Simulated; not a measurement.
RbCaH3 (cubic perovskite, Pm-3m) at seven volumes, DFT-LDA with PAW potentials, scaled uniformly. One row is withheld.

| V (Å³/atom) | P (GPa) | gap on the k-mesh (eV) |
|---|---|---|
| 15.486 | 3.25 | 2.69 |
| 15.996 | 2.00 | 2.74 |
| 16.507 | 0.93 | 2.79 |
| 17.017 | -0.01 | 2.83 |
| 17.528 | -0.82 | 2.87 |
| 18.038 | ? | ? |
| 18.549 | -2.13 | 2.92 |

Fit the shown pressures and predict the withheld one.

P = (3/2)B₀(x^(7/2) − x^(5/2))[1 + (3/4)(B′ − 4)(x − 1)] with x = (V₀/V)^(2/3). Least squares on the six rows gives V₀ = 17.012 Å³/atom, B₀ = 29.0 GPa, B′ = 3.76. At V = 18.038, x = 0.9617 and P = -1.52 GPa. The run itself gave -1.52 GPa.

Do the same for the gap.

A parabola in y = ln(V/V₀) gives E_g = 2.83 + (1.3)y + (-3)y² eV; at y = 0.0586 that is 2.90 eV. The run gave 2.90 eV.

The workflow started from a Materials Project entry (that database holds measured and hypothetical structures alike); the Crystallography Open Database files this formula in space group No. 221, but the cells were not matched. Its standing as an ambient phase is unchecked. The cell was relaxed with LDA under the symmetry of its start; phonons on a q-mesh show no instability. Spin–orbit coupling is left out wherever it is not named.

Potentials: the later of the program's two PAW sets.
